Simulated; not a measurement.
HgTe (L1₀ or tetragonal B2, P4/mmm) at seven volumes, the unnamed program at the PBE level (PAW), shape and atoms relaxed at each. One row is withheld.

| V (Å³/atom) | P (GPa) |
|---|---|
| 29.836 | 2.21 |
| 30.820 | 1.30 |
| 31.803 | 0.57 |
| 32.787 | 0.00 |
| 33.770 | -0.42 |
| 34.754 | -0.71 |
| 35.738 | ? |

**Question.** Fit the shown pressures and predict the withheld one.

**Answer.** P = (3/2)B₀(x^(7/2) − x^(5/2))[1 + (3/4)(B′ − 4)(x − 1)] with x = (V₀/V)^(2/3). Least squares on the six rows gives V₀ = 32.809 Å³/atom, B₀ = 16.0 GPa, B′ = 8.27. At V = 35.738, x = 0.9446 and P = -0.95 GPa. The run itself gave -0.90 GPa.

The cell is a constructed one: a structure type filled with these elements; neither database checked (COD, Materials Project) lists it. It is not the phase usual at ambient conditions (space group No. 216). The PBE relaxation kept the symmetry of its start; its stability against distortions is not shown here. A crystal of weakly bound layers computed without a dispersion correction: the cell and the soft elastic constants depend strongly on that. Spin–orbit coupling is left out wherever it is not named.

Potentials: the later of the program's two PAW sets.
